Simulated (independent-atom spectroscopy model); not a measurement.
**X-ray reflectivity of HfN / V / Sn / CuO / SrTiO₃**

Model calculation of the specular X-ray reflectivity by Parratt recursion with Névot-Croce roughness and Henke factors; no beam divergence or background; θ is the grazing angle of incidence, not 2θ. Photon energy 8047.8 eV; layers from the top.

```
 layer  density (g/cm³)  thickness (nm)  roughness of its top (nm)
   HfN            13.61            15.5                       0.41
     V             5.92            4.64                       0.24
    Sn             6.79            3.06                       0.25
   CuO              5.8            9.09                       0.77
SrTiO₃             5.12       substrate                        0.3
```

```
θ (°)  log₁₀ R
 0.08    -0.01
 0.11    -0.02
 0.14    -0.02
 0.17    -0.03
  0.2    -0.03
 0.23    -0.04
 0.26    -0.04
 0.29    -0.05
 0.32    -0.06
 0.35    -0.07
 0.38    -0.09
 0.41    -0.12
 0.44    -0.18
 0.47    -0.30
  0.5    -0.58
 0.53    -1.10
 0.56    -1.43
 0.59    -1.19
 0.62    -1.12
 0.65    -1.25
 0.68    -1.57
 0.71    -2.06
 0.74    -2.36
 0.77    -2.09
  0.8    -1.87
 0.83    -1.81
 0.86    -1.90
 0.89    -2.13
 0.92    -2.46
 0.95    -2.77
 0.98    -2.88
 1.01    -2.77
 1.04    -2.58
 1.07    -2.45
  1.1    -2.44
 1.13    -2.54
 1.16    -2.76
 1.19    -3.09
 1.22    -3.51
 1.25    -3.59
```

The reflectivity stays below one half from 0.47° on. Away from its ends the grid shows 3 minima deeper than 0.02 in log₁₀ R, and log₁₀ R is -3.6 at 1.25°.
